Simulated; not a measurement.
The relaxed structure here is a generated cell of BAs: the first start was made by placing the elements on the sites of a structure type, and the end was not matched to a known phase here, so it may be hypothetical. Known forms of BAs include space group No. 216.

The end point of a relaxation of BAs. Space group P1 (No. 1). Method: PBEsol (plane waves to 420 eV, PAW, scalar-relativistic).

Space group P1 (No. 1); a = 3.178 Å, b = 4.780 Å, c = 7.865 Å, α = 86.31°, β = 86.04°, γ = 77.78°

```
atom  site  symmetry       x       y       z
----  ----  --------  ------  ------  ------
B       1a         1  0.7812  0.4317  0.3436
B       1a         1  0.6523  0.8189  0.8935
B       1a         1  0.3091  0.2994  0.4120
B       1a         1  0.6296  0.6744  0.7012
As      1a         1  0.0755  0.0808  0.9079
As      1a         1  0.5699  0.8494  0.4522
As      1a         1  0.7825  0.4940  0.0820
As      1a         1  0.2092  0.4129  0.6679
```

```json
{
  "volume_per_atom": "14.54 Å³",
  "density": "4.90 g/cm³",
  "band_gap": "zero (metallic)",
  "Density of states at the Fermi level": "about 0.12 states/eV/atom (0.05 eV Fermi–Dirac broadening, 15×10×6 k-mesh)",
  "shortest_distances": "B–B 1.72 Å; As–B 1.99 Å; As–As 2.46 Å",
  "k-mesh": "15×10×6"
}
```

Band energies at high-symmetry points (eV from the Fermi level; labels of this space group; no spin-orbit coupling), from −5 eV up to 4.4 eV:

```
point                                                                             energies
-----  -----------------------------------------------------------------------------------
Γ             -4.32 -3.97 -3.03 -2.08 -1.24 -0.55 -0.19 1.85 2.17 2.45 2.87 3.38 3.92 4.10
X             -3.46 -3.30 -2.10 -2.05 -1.40 -1.29 -0.22 1.53 1.77 1.98 2.75 3.74 4.13 4.34
Y       -4.48 -3.31 -2.51 -2.20 -1.51 -0.69 -0.48 -0.32 1.00 2.77 2.89 3.07 3.56 3.92 4.02
Z      -4.84 -4.30 -3.58 -3.47 -2.71 -2.55 -1.98 -1.91 -1.31 0.99 1.51 2.77 3.41 3.52 3.93
R                       -4.79 -4.18 -3.18 -2.97 -2.52 -1.88 -1.44 0.02 1.93 2.20 3.91 4.09
T                       -3.95 -3.55 -2.91 -2.37 -1.48 -0.92 -0.11 1.72 2.30 3.18 4.21 4.31
U      -4.87 -4.25 -4.07 -3.86 -2.80 -2.57 -1.71 -1.61 -1.30 1.15 1.80 2.67 3.82 3.98 4.26
V       -4.64 -2.17 -1.96 -1.82 -1.57 -0.88 -0.70 -0.18 1.35 2.63 2.96 3.22 3.42 3.69 4.07
```

No spin polarisation in the result.

It was reached from a disturbed copy of a Fd-3m (No. 227) cell (AFLOW prototype AB_cF16_227_a_b (B32, as in NaTl)), against which it lies -1.30 eV/atom.
